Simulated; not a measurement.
GaAs (wurtzite, space group No. 186) at seven volumes, HSE06 (plane waves, PAW), shape and atoms relaxed at each. One row is withheld.

```json
[
 {"V (Å³/atom)": "20.874", "P (GPa)": "8.39", "gap on the k-mesh (eV)": "1.68"},
 {"V (Å³/atom)": "21.562", "P (GPa)": "5.13", "gap on the k-mesh (eV)": "1.58"},
 {"V (Å³/atom)": "22.250", "P (GPa)": "?", "gap on the k-mesh (eV)": "?"},
 {"V (Å³/atom)": "22.938", "P (GPa)": "-0.01", "gap on the k-mesh (eV)": "1.29"},
 {"V (Å³/atom)": "23.626", "P (GPa)": "-1.99", "gap on the k-mesh (eV)": "1.04"},
 {"V (Å³/atom)": "24.315", "P (GPa)": "-3.68", "gap on the k-mesh (eV)": "0.81"},
 {"V (Å³/atom)": "25.003", "P (GPa)": "-5.10", "gap on the k-mesh (eV)": "0.58"}
]
```

Question: Fit the shown pressures and predict the withheld one.

Answer: Third-order Birch–Murnaghan: P = (3/2)B₀(x^(7/2) − x^(5/2))[1 + (3/4)(B′ − 4)(x − 1)] with x = (V₀/V)^(2/3). Least squares on the six rows gives V₀ = 22.937 Å³/atom, B₀ = 71.92 GPa, B′ = 4.53. At V = 22.250, x = 1.0205 and P = 2.34 GPa. The run itself gave 2.35 GPa.

Question: Do the same for the gap.

Answer: A parabola in y = ln(V/V₀) gives E_g = 1.27 + (-6.4)y + (-20)y² eV; at y = -0.0304 that is 1.44 eV. The run gave 1.48 eV, so one smooth curve does not hold; the edges may move to other bands or points.

Space group P6_3mc (wurtzite). The starting cell was built by putting these elements on the sites of the structure type, not taken from a measured structure; wurtzite GaAs itself is a real metastable phase, known from nanowires. It is not the phase usual at ambient conditions (space group No. 216). The cell was relaxed with HSE06 under the symmetry of its start; whether a distortion lowers the energy is not shown. Spin–orbit coupling is left out wherever it is not named.

Potentials: the later of the program's two PAW sets.
